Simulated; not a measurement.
## Settings compared: CuF2

The command:

```bash
dft run input.yaml --threads 1 --pin off --max-ram 2560MiB --backend cpu --events-out ev --progress --plain --runs-dir out
```

Input:

```yaml
crystal:
  lattice:
    - [4.8571369, 0.0, 0.0]
    - [0.0, 4.8571369, 0.0]
    - [0.0, 0.0, 3.29938078]
  atoms:
    - { symbol: Cu, position: [0.0, 0.0, 0.0] }
    - { symbol: Cu, position: [0.5, 0.5, 0.5] }
    - { symbol: F, position: [0.3053, 0.3053, 0.0] }
    - { symbol: F, position: [0.1947, 0.8053, 0.5] }
    - { symbol: F, position: [0.6947, 0.6947, 0.0] }
    - { symbol: F, position: [0.8053, 0.1947, 0.5] }
  symmetry: { tolerance: 0.0003 }
kpoints:
  mp_grid: { grid: [4, 4, 6], shift: [0, 0, 0] }
magnetization:
  spin_polarized: false
scf:
  occupations: { method: gaussian, width: 0.0565 }
hamiltonian:
  pseudopotentials: { kind: paw }
  xc: pbesol
total_charge: 2
basis:
  ecutwfc: 420
output:
  forces: true
  stress: true
  eigenvalues: true
```

Origin of the cell: a known structure type with other elements, at an estimated volume, so it need not be a known compound.

Output of this run (shortened):

```
SCF iter   1: F=—  HF=-16393.685751 eV  Δρ=3.54e-1  dr2=6.41e1  defer=5
SCF iter   2: F=—  HF=-16413.630481 eV  Δρ=5.99e-1  dr2=1.68e2  defer=26  recentre
SCF iter   3: F=—  HF=-16382.964427 eV  Δρ=1.07e-1  dr2=1.90e0  defer=28
SCF iter   4: F=—  HF=-16382.417584 eV  Δρ=6.19e-2  dr2=6.12e-1  defer=47
SCF iter   5: F=—  HF=-16382.537549 eV  Δρ=5.61e-2  dr2=1.82e0  defer=47  recentre
[… 3 lines left out …]
SCF iter   9: F=—  HF=-16382.350925 eV  Δρ=1.28e-3  dr2=6.10e-4  defer=40
SCF iter  10: F=—  HF=-16382.350823 eV  Δρ=3.63e-4  dr2=3.25e-5  defer=40
SCF iter  11: F=—  HF=-16382.350688 eV  Δρ=1.33e-4  dr2=1.12e-5  defer=40
SCF iter  12: F=—  HF=-16382.350687 eV  Δρ=5.33e-5  dr2=1.40e-6  defer=40
SCF iter  13: F=-16382.350687 eV  HF=-16382.350687 eV  Δρ=5.29e-6  dr2=1.47e-8
the search or the solves at the SCF's close seem to have found levels that the self-consistency loop had missed (the run counts 1). By its estimate they hold under 1e-12 electrons; where the […]
SCF 1 converged in 13 iterations: F = -16382.350687 eV  dr2 = 1.47e-8
SCF converged after 13 iterations
Free energy (F): -16382.350687 eV
Harris-Foulkes:  -16382.350687 eV  (|F-HF|=1.75e-8)
Internal energy: -16382.345396 eV  (E = F + TS)
E sigma→0 (E₀):  -16382.348041 eV
Entropy (-TS):   -0.005291 eV (-0.882 meV/atom)
Fermi energy:    1.983140 eV
--- Per-component energies (eV) ---
  E_band       = -1385.529497
  E_kinetic    = 1363.195490
  E_local      = -12937.719757  (includes V_loc(G=0)·N_el)
  E_nonlocal   = 1043.045050
  E_hartree    = 5422.213500
  E_xc         = -463.666415
  E_vxc        = -598.137518  (∫ρ·V_xc dr)
  E_paw        = -3991.680678  (= ΣΔE_a)
  E_vpaw       = -1100.336556  (= ΣTr[D̂ρ^β])
  E_aug_tail   = 0.007811  (compensation charges beyond the density's cutoff)
  E_ewald      = -6818.322571
  E_core_change = 0.582175  (= ΣΔE_core)
  E_smearing   = -0.005291  (= −TS)
  E_deformation_potential = 23.051190  (in the stress; not in F)
  Σ components = -16382.350687   (vs F -16382.350687, Δ=0.00e0)
--- Forces (eV/Å), atoms counted from 1 ---
  atom   1  Cu     0.000000    -0.000000     0.000000
  atom   2  Cu     0.000000     0.000000     0.000000
  atom   3  F      0.313726     0.313726     0.000000
  atom   4  F     -0.313726     0.313726     0.000000
  atom   5  F     -0.313726    -0.313726     0.000000
  atom   6  F      0.313726    -0.313726     0.000000
  max |Σ_I F_I| component: 2.22e-16 eV/Å
--- Stress (GPa, compression-positive) ---
      -22.409399       0.000000       0.000000
        0.000000     -22.409399       0.000000
        0.000000       0.000000     -26.329536
  P = ⅓ Tr σ = -23.7161 GPa (-237.161 kbar)
```

The same input was run again with these changes:

1. `hamiltonian.hubbard` default → { sites: [{ species: Cu, l: d, u_eff: 6.0 }], double_counting: fll }
2. `accuracy` default → low
3. `basis.ecutwfc` 420 → "700 eV"
4. `magnetization` { spin_polarized: false } → default; `crystal.atoms[0].spin` default → 2.0; `scf.max_iter` default → 80; typed moments: Cu1 2

```tsv
run	end	SCF iterations	P (GPa)	max force component (eV/Å)	moment (μB)	ΔE(σ→0) (meV/atom)
base	converged	13	–	0.314	–	0
1	converged	14	–	0.372	–	–
2	converged	13	–	0.314	–	0.00
3	converged	13	–	0.315	–	-5.60
4	input refused	0	–	–	–	–
```

Energies are compared only where functional, datasets, charge and starting cell are the same.

Caveats of the base run: charged cell with a uniform background, whose pressure depends on convention; no moments, though an odd count or open d shells may carry them; the k mesh is coarse if the cell is a metal.

The base run took 5.9 s on 1 thread of Intel(R) Xeon(R) Platinum 8488C (Sapphire Rapids), with other jobs on the host, peak memory 0.43 GiB, from the program's own first density.
